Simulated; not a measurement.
Mo in space group P6/mmm (No. 191; Mo on 1a, Mo on 2d) at seven volumes, PBEsol in a plane-wave PAW code, shape and atoms relaxed at each. One row is withheld.

```tsv
V (Å³/atom)	P (GPa)
14.223	?
14.691	17.93
15.160	8.27
15.629	0.00
16.098	-7.11
16.567	-13.21
17.036	-18.41
```

**Question.** Fit the shown pressures and predict the withheld one.

**Answer.** P = (3/2)B₀(x^(7/2) − x^(5/2))[1 + (3/4)(B′ − 4)(x − 1)] with x = (V₀/V)^(2/3). Least squares on the six rows gives V₀ = 15.628 Å³/atom, B₀ = 255 GPa, B′ = 4.13. At V = 14.223, x = 1.0648 and P = 29.19 GPa. The run itself gave 29.24 GPa.

The start of the workflow was typed in or built on a structure type; neither database checked (COD, Materials Project) lists it. It is not the phase usual at ambient conditions (space group No. 229). The cell was relaxed with PBEsol under the symmetry of its start. At this level the phase is dynamically unstable (imaginary phonons). The run is not spin-polarised.

Potentials: the earlier of the program's two PAW sets. The files were generated under PBE; for other functionals the program regenerates the frozen cores, and for LDA and PBEsol the local potential too.
